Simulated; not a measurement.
Ti$_{3}$AlC:
Space group Pm-3m (No. 221); a = b = c = 4.1403 Å, α = β = γ = 90.00°

```csv
atom,site,symmetry,x,y,z
Ti,3c,4/mm.m,0.0000,0.5000,0.5000
Al,1a,m-3m,0.0000,0.0000,0.0000
C,1b,m-3m,0.5000,0.5000,0.5000
```

Relaxed with the unnamed program at the PBEsol level (PAW). Indices refer to the conventional cell of Pm-3m, a = 4.140 Å, b = 4.140 Å, c = 4.140 Å, α = 90.00°, β = 90.00°, γ = 90.00°.

Task: Simulate the powder diffraction pattern (Cu Kα, λ = 1.54184 Å; lines above 1 %) up to 2θ = 90°.

Result: Simulated powder pattern, Cu Kα, λ = 1.54184 Å (kinematic, ideal powder, no thermal factors, no anomalous dispersion; the 30 strongest lines at most, above 1 %, up to 2θ = 90°):

| 2θ (°) | d (Å) | I/Imax (%) | hkl |
|---|---|---|---|
| 21.46 | 4.140 | 14 | (100) |
| 37.63 | 2.390 | 100 | (111) |
| 43.73 | 2.070 | 60 | (200) |
| 49.21 | 1.852 | 4.3 | (210) |
| 63.56 | 1.464 | 35 | (220) |
| 67.92 | 1.380 | 1.6 | (221)+(300) |
| 76.28 | 1.248 | 32 | (311) |
| 80.33 | 1.195 | 11 | (222) |

The workflow started from a Materials Project entry (that database holds measured and hypothetical structures alike); the Crystallography Open Database copy checked does not list it. Its standing as an ambient phase is unchecked. The cell was relaxed with PBEsol under the symmetry of its start; of distortions, only those at the zone centre were tested. The run is not spin-polarised.

Potentials: the later of the program's two PAW sets.
